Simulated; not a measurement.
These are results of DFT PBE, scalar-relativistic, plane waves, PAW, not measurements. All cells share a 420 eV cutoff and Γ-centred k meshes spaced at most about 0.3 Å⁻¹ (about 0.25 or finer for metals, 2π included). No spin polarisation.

Each guess is relaxed in cell and atoms at zero pressure, on a coarse mesh first where it starts far from rest and then on a converged one. The steps can't lower the symmetry of the start, but it can rise. Energies are static (0 K, no zero-point motion).

Two unrelaxed guesses for AlHgO2:

A.

```cif
data_structure
_symmetry_space_group_name_H-M 'P4mm'
_symmetry_Int_Tables_number 99
_cell_length_a 4.2425
_cell_length_b 4.2425
_cell_length_c 2.2255
_cell_angle_alpha 90.000
_cell_angle_beta 90.000
_cell_angle_gamma 90.000
_cell_volume 40.06
loop_
_atom_site_label
_atom_site_type_symbol
_atom_site_symmetry_multiplicity
_atom_site_Wyckoff_symbol
_atom_site_fract_x
_atom_site_fract_y
_atom_site_fract_z
_atom_site_occupancy
Al1 Al 1 b 0.50000 0.50000 0.50574 1
Hg1 Hg 1 a 0.00000 0.00000 0.00000 1
O1 O 2 c 0.00000 0.50000 0.01148 1
```

B.

```cif
data_structure
_symmetry_space_group_name_H-M 'R-3m:H'
_symmetry_Int_Tables_number 166
_cell_length_a 3.2492
_cell_length_b 3.2492
_cell_length_c 16.1451
_cell_angle_alpha 90.000
_cell_angle_beta 90.000
_cell_angle_gamma 120.000
_cell_volume 147.61
loop_
_atom_site_label
_atom_site_type_symbol
_atom_site_symmetry_multiplicity
_atom_site_Wyckoff_symbol
_atom_site_fract_x
_atom_site_fract_y
_atom_site_fract_z
_atom_site_occupancy
Al1 Al 3 a 0.00000 0.00000 0.00000 1
Hg1 Hg 3 b 0.66667 0.33333 0.83333 1
O1 O 6 c 0.33333 0.66667 0.90837 1
```

Question: Do they relax into the same structure? If not, which is lower?

Answer: No. B ends lower, by 0.46 eV/atom. A: P4mm at 10.0 Å³/atom → P4/mmm at 19.7 Å³/atom; B: R-3m at 12.3 Å³/atom → R-3m (layered alpha-NaFeO2 type) at 12.1 Å³/atom. Counting O atoms around Al and Hg (those within 1.25 times the shortest such distance or 1.15 times the sum of covalent radii; the shortest distance is added where it is long for a bond), the end of A has Al 4, Hg 8 from 3.6 Å and the end of B has Al 6, Hg 6 from 2.9 Å. End of A. Conventional cell: a = 3.521 Å, c = 6.363 Å. Al is surrounded by 4 O at 1.76 Å, 4 Al at 3.52 Å, 8 O at 3.94 Å and 8 Hg at 4.04 Å; Hg is surrounded by 4 Hg at 3.52 Å, 8 O at 3.64 Å and 8 Al at 4.04 Å; O has 2 Al at 1.76 Å, 4 O at 2.49 Å, 4 O at 3.52 Å and 4 Hg at 3.64 Å. End of B. Conventional cell: a = 2.913 Å, c = 19.724 Å. Al has 6 O at 1.94 Å; Hg is surrounded by 6 O at 2.87 Å and 6 Hg at 2.91 Å; O is surrounded by 3 Al at 1.94 Å, 3 O at 2.56 Å and 3 Hg at 2.87 Å.

Ends held by symmetry can be saddle points. Weakly bound directions are ill-defined at this level, which has no dispersion term (R-3m, P4/mmm), and this can change margins and order among such cells. These runs have no spin–orbit coupling, which can matter for Hg. In R-3m, P4/mmm an odd number of electrons in the primitive cell allows no gap without spin; a larger cell or a magnetic state could open one.
